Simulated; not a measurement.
**MgCd3Se4 and its competing phases**

Level of theory: DFT PBE, scalar-relativistic, plane waves, PAW. Settings: cutoff 420 eV, Γ-centred meshes spaced at most about 0.3 Å⁻¹, and about 0.25 Å⁻¹ or finer for metals (2π included), Gaussian smearing. No spin polarisation.

Formation energies are uncorrected and refer to the elements' standard structures at the same level.

All energies are static (0 K, no zero-point motion). The reference form of Se is held partly by dispersion forces, which this level lacks.

The competitors are the elements and 15 reference phases of this chemical system (from databases or known types, among them CdSe, CdSe2, Mg15Cd, Mg2Cd, Mg3Cd, Mg5Cd, Mg5Se, Mg7Cd), relaxed at the same level; other known phases may be missing.

The candidate was reached from: Mg and Cd ordered on rock salt sites.

```
Mg Cd Se
1.0
     4.02347   -5.68518    0.00000
     4.02347    5.68518    0.00000
     0.00000    0.00000    4.02250
Mg Cd Se
1 3 4
Direct
  0.00000 0.00000 0.50000
  0.00000 0.50000 0.00000
  0.50000 0.00000 0.00000
  0.50000 0.50000 0.50000
  0.75725 0.75725 0.00000
  0.24275 0.24275 0.00000
  0.75284 0.24716 0.50000
  0.24716 0.75284 0.50000
```

**Question.** Is it stable, and against what?

**Answer.** Not stable. Its formation energy is -0.661 eV/atom. The lowest competing mixture at this composition is this:

```json
{"phase": "CdSe", "space group": "F-43m (No. 216)", "source": "Materials Project", "share of atoms": "0.7500", "ΔE_f (eV/atom)": "-0.633"}
{"phase": "MgSe", "space group": "P6_3mc (No. 186)", "source": "Materials Project", "share of atoms": "0.2500", "ΔE_f (eV/atom)": "-1.261"}
```

The mixture lies at -0.790 eV/atom, and the candidate lies 129 meV/atom above it. The candidate matches no cell in the subsets of the Crystallography Open Database and the Materials Project at hand. It is metastable at best. Whether it is a true minimum wasn't tested by phonons.
